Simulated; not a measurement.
**Rb3YF6: reading a single point**

```yaml
crystal:
  lattice:
    - [6.89535, -0.06202, -0.29641]
    - [-1.39040, 5.52305, -0.48290]
    - [1.02163, 0.20318, 5.60155]
  atoms:
    - { symbol: F, position: [0.11551, 0.39007, 0.99309] }
    - { symbol: F, position: [0.08123, 0.06875, 0.73482] }
    - { symbol: Rb, position: [0.89509, 0.07604, 0.31836] }
    - { symbol: Rb, position: [0.51933, 0.15906, 0.96580] }
    - { symbol: Rb, position: [0.35079, 0.45705, 0.53487] }
    - { symbol: F, position: [0.51504, 0.93362, 0.53106] }
    - { symbol: F, position: [0.18909, 0.84665, 0.16266] }
    - { symbol: F, position: [0.29930, 0.60929, 0.11403] }
    - { symbol: F, position: [0.50560, 0.81128, 0.24674] }
    - { symbol: Y, position: [0.89299, 0.62682, 0.70011] }
```

Single point with r2SCAN, no spin polarisation. Cutoff 500 eV, PAW datasets, 3×3×3 (shifted by 0, 0.5, 0.5 steps) k mesh, gaussian filling (width 0.0852 eV).

Question: Which atom feels the largest force, and which way?

Answer: The largest is on F7: 9.43 eV/Å, components (-6.12, 7.07, 1.23). It makes 177° with the line to a nearest neighbour, F8 at 1.70 Å, pointing away from it.

Question: Describe some of the short contacts.

Answer: F–F at 1.70 Å: least valence density 0.81 e/Å³ and ELF 0.10 there. F–Y at 2.54 Å: least valence density 0.22 e/Å³ and ELF 0.09 there. Rb–F at 2.64 Å: least valence density 0.16 e/Å³ and ELF 0.05 there. Both are smooth PAW fields, read partly inside the augmentation spheres.

Question: Give the Bader charges.

Answer: Bader charges in e: Rb +0.77 to +0.81, Y +1.16, F -0.83 to -0.24. In the mean Y gives up most and F takes most.

Question: What does the stress say?

Answer: The pressure is 7.3 GPa (compression positive), so with the atoms held at these fractions the cell would first expand; the forces are large, so a full relaxation may end otherwise. The principal stresses -0.5, 6.2, 16.1 GPa differ, so its shape would change too.

Question: Metal or insulator?

Answer: Counting bands on this mesh leaves a gap of 0.14 eV, but it is narrow, so a finer mesh and a narrower smearing would have to settle it.

Origin: a disordered cell, so it need not be a known compound. 

Run time: the run behind this (10 atoms in its input) needed 60 s (wall time) on 2 threads (processor not recorded). The program was a development build.
